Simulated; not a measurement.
**CmAs, relaxed from a CuPt-type start to space group Fm-3m (read at 0.02 Å)**

Computed with an electronic-structure code (plane waves, PAW, 420 eV cutoff): PBE+U (U_eff = 4 eV on Cm 5f), scalar-relativistic, collinear spin, Γ-centred 6×6×6 mesh, 0.05 eV Gaussian smearing; PAW files: the program's generated set soft_2.

```yaml
crystal:
  lattice:
    - [2.10905, 1.21766, 3.44923]
    - [-2.10905, 1.21766, 3.44923]
    - [0.00000, -2.43532, 3.44923]
  atoms:
    - { symbol: Cm, position: [0.50000, 0.50000, 0.50000] }
    - { symbol: As, position: [0.00000, 0.00000, 0.00000] }
```

The start was a prototype's sites filled with these elements; the Crystallography Open Database holds the compound in this structure.

Starting moments: Cm 7.5 μB on each such atom, all parallel.

The open shells were started in several ways at this geometry:
- carried from the relaxation
- from atoms, symmetry kept, no search for lower states
- from atoms, default search
- typed occupation matrices (real harmonics drawn at random), symmetry off
- typed occupation matrices (random orbitals), symmetry off
- from atoms, wider search

Q: Do they end in different states?

A: No. All 6 end within 0.5 meV/atom, with a gap of zero (metallic), spin moments Cm 6.84; As -0.14 μB and occupations Cm1 up: 1.00 1.00 1.00 1.00 1.00 1.00 1.00; Cm1 down: 0.00 0.01 0.01 0.01 0.02 0.02 0.02.

No spin–orbit coupling, a notable omission for heavy elements. Site moments are of spin, integrated over atomic spheres. The k-mesh is coarse, so small energy differences aren't converged.

Time and hardware: 7 of the runs behind this (inputs of 2 atoms) needed 4.9 to 31 s of wall time each (median 6.7 s), on 2 threads (processor not recorded). The program was a development build.
